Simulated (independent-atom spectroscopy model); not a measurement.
**X-ray reflectivity of ZnO / TiN / Zr / SiO₂**

Model calculation of the specular X-ray reflectivity by Parratt recursion with Névot-Croce roughness and Henke factors; no beam divergence or background; θ is the grazing angle of incidence, not 2θ. Photon energy 8047.8 eV; layers from the top.

```
layer  density (g/cm³)  thickness (nm)  roughness of its top (nm)
  ZnO              5.4            3.28                       0.84
  TiN             4.62            22.9                       0.45
   Zr                6            37.5                       0.43
 SiO₂              2.2       substrate                       0.86
```

```csv
θ (°),log₁₀ R
0.07,-0.01
0.09,-0.01
0.11,-0.01
0.13,-0.01
0.15,-0.02
0.17,-0.02
0.19,-0.02
0.21,-0.03
0.23,-0.04
0.25,-0.05
0.27,-0.07
0.29,-0.12
0.31,-0.33
0.33,-0.72
0.35,-0.75
0.37,-0.91
0.39,-1.48
0.41,-1.35
0.43,-1.48
0.45,-1.23
0.47,-1.80
0.49,-1.66
0.51,-1.88
0.53,-2.39
0.55,-1.80
0.57,-2.08
0.59,-2.22
0.61,-1.95
0.63,-2.37
0.65,-2.82
0.67,-2.36
0.69,-2.76
0.71,-2.76
0.73,-2.35
0.75,-2.61
0.77,-3.15
0.79,-2.77
0.81,-2.99
0.83,-3.88
0.85,-2.98
0.87,-2.97
0.89,-3.49
0.91,-3.18
0.93,-3.08
0.95,-3.68
0.97,-4.07
0.99,-3.52
1.01,-3.93
1.03,-4.00
1.05,-3.45
```

The reflectivity stays below one half from 0.31° on. Away from its ends the grid shows 12 minima deeper than 0.02 in log₁₀ R, and log₁₀ R is -3.5 at 1.05°. Above the critical angle this step would barely resolve the fastest fringes.
